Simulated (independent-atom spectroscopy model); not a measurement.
Line intensities are computed for a thin foil, without absorption or detector efficiency. Only a fixed set of main lines is modelled (Kα, Kβ; from Sc Lℓ, Lη, Lα, Lβ1-4,6,15, Lγ1-3; from Gd Mα and Mβ, which are rough), and Siegbahn partners within 80 eV are merged at their weighted mean. Lines under 0.5 % are left out. Conditions: 120 keV beam, spectrum up to 20 keV.

Problem. Every element of the compound shows at least one peak. Which elements are present, and in what ratio?

| energy (keV) | relative intensity |
| --- | --- |
| 1.487 | 100.0 |
| 1.554 | 1.3 |
| 4.993 | 1.2 |
| 5.633 | 29.7 |
| 6.196 | 2.0 |
| 6.206 | 13.1 |
| 6.317 | 2.9 |
| 6.587 | 5.0 |
| 7.183 | 2.2 |
| 7.482 | 1.2 |

In this model the signal per atom, relative to the largest, is 0.917 for the peak at 1.487, 1.00 for the peak at 5.633.

Solution. Sm₃Al₁₁. Assignments: 1.487 Al Kα1,2, 1.554 Al Kβ1,3, 4.993 Sm Lℓ, 5.633 Sm Lα1,2, 6.196 Sm Lβ4, 6.206 Sm Lβ1, 6.317 Sm Lβ3, 6.587 Sm Lβ2,15, 7.183 Sm Lγ1, 7.482 Sm Lγ2,3. Intensity over signal per atom gives Al 100.0/0.917 ≈ 110, Sm 29.7/1.00 ≈ 30, in the ratio 11 : 3.
